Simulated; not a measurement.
## CmZn2 in the AlB2-type structure

Computed with an electronic-structure code (plane waves, PAW, 420 eV cutoff): PBEsol, scalar-relativistic, collinear spin, Γ-centred 8×8×10 mesh, 0.05 eV Gaussian smearing; PAW files: the program's generated set soft_2.

```
Cm Zn
1.0
     4.52948    0.00000    0.00000
    -2.26474    3.92265    0.00000
     0.00000    0.00000    3.23463
Cm Zn
1 2
Direct
  0.00000 0.00000 0.00000
  0.33333 0.66667 0.50000
  0.66667 0.33333 0.50000
```

The start was a prototype's sites filled with these elements, not a measured cell.

Magnetic state: ferromagnetic, site spin moments Cm 6.74 μB.

Which orbitals carry the states at the Fermi level, and how many states are there?

Within 0.1 eV of it: Cm 6d 61 %, Cm 5f 26 % (shares among the projected shells, which hold 76 % of the states there; no valence p shell of Cm is among them). The density of states at the Fermi level is about 2.2 states/eV per cell, averaged over 0.3 eV.

Density of states (tetrahedra, averaged over 0.5 eV; states/eV per cell of 3 atoms; energy in eV from the Fermi level):

```tsv
E (eV)	DOS
-7.60	13.4
-7.10	22.6
-6.60	4.6
-6.10	0.5
-5.60	0.6
-5.10	0.9
-4.60	1.5
-4.10	0.8
-3.60	1.1
-3.10	5.0
-2.60	9.6
-2.10	1.1
-1.60	1.2
-1.10	1.9
-0.60	1.6
-0.10	2.1
0.40	4.0
0.90	8.4
1.40	4.2
1.90	1.5
2.40	1.3
2.90	1.4
3.40	2.0
3.90	1.9
4.40	1.9
4.90	1.8
5.40	1.4
5.90	2.0
```

Without a U the 5f levels of Cm lie too near the Fermi level, so their share of the states there, and what hangs on it, is overstated. These numbers lack spin–orbit coupling. The run wasn't fully tested for a lower electronic state. Site moments are of spin, integrated over atomic spheres. Only parallel moments were tried, so the real magnetic order may be another.

Time and hardware: the run behind this (3 atoms in its input, 3 SCF iterations) needed 29 s of wall time on 4 threads (processor not recorded). Launch command: `dft run input.yaml --threads 4 --pin off --max-ram 4096MiB --backend cpu --events-out ev --progress --plain --runs-dir out`. The program was a development build.
